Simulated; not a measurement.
**Question.** Volume from PBEsol minus that from r²SCAN (% of the latter), each on its own relaxed cell (plane waves, PAW; no spin–orbit coupling, no Hubbard U), over 21 phases of the class «nitrides»: what sign and size do you expect?

**Answer.** Mean -0.6 %, median -0.5 %, mean absolute 0.9 %; eight in ten lie between -1.8 and 0.6 %, and 43 % are above zero.

Some cases that may be named, with their rank among the 21 from the lowest: LaN, Pnma (La on 4c, N on 4c) -3.2 % (rank 1); NbCuN2, R-3m (Nb on 3b, Cu on 3a, N on 6c) -1.8 % (rank 3); ZnSnN2, R-3m (Zn on 3a, Sn on 3b, N on 6c) -0.5 % (rank 10); CdSiN2, R-3m (Cd on 3a, Si on 3b, N on 6c) -0.5 % (rank 11); AlN, rock salt 0.6 % (rank 20); Si3N4, P6_3/m (Si on 6h, N on 2d, N on 6h) 0.7 % (rank 21).

The phases are those computed here (of each formula those with measured values and the lowest at some level), not a balanced benchmark, and neither functional is the truth. Pairs that end in unlike spin orders or unlike minima (c/a over 6 % apart, 30 % for weakly bound crystals), magnets with 4f shells, solids of gases and phases set aside for tests are left out.

Built on a structure type that need not be the filed one of that space group: LaN, Pnma (La on 4c, N on 4c). Typed or built starts, not in the databases checked: LaN, Pnma (La on 4c, N on 4c); NbCuN2, R-3m (Nb on 3b, Cu on 3a, N on 6c); CdSiN2, R-3m (Cd on 3a, Si on 3b, N on 6c); ZnSnN2, R-3m (Zn on 3a, Sn on 3b, N on 6c). Not the usual ambient phase: AlN, rock salt; ZnSnN2, R-3m (ordinarily wurtzite-derived). Standing as an ambient phase not checked: CdSiN2, R-3m (a hypothetical cell with six-coordinate Si); LaN, Pnma (La on 4c, N on 4c; ordinarily rock salt). This LaN cell relaxed to an almost tetragonal shape with PBEsol but stayed more distorted with r²SCAN, so part of its -3.2 % may come from the unlike distortion. Began spin-polarised and lost the moments: NbCuN2, R-3m (Nb on 3b, Cu on 3a, N on 6c) with PBEsol; NbCuN2, R-3m (Nb on 3b, Cu on 3a, N on 6c) with r²SCAN. Unstable at this level: LaN, Pnma (La on 4c, N on 4c) with PBEsol; ZnSnN2, R-3m (Zn on 3a, Sn on 3b, N on 6c) with PBEsol. All cells were relaxed under the symmetry of their starts (and spin orders); stability against distortions was not tested throughout. Spin–orbit coupling is left out wherever it is not named.

Potentials: the earlier of the program's two PAW sets. The files were generated under PBE; for other functionals the program regenerates the frozen cores, and for LDA and PBEsol the local potential too.

The program is a plane-wave DFT code.
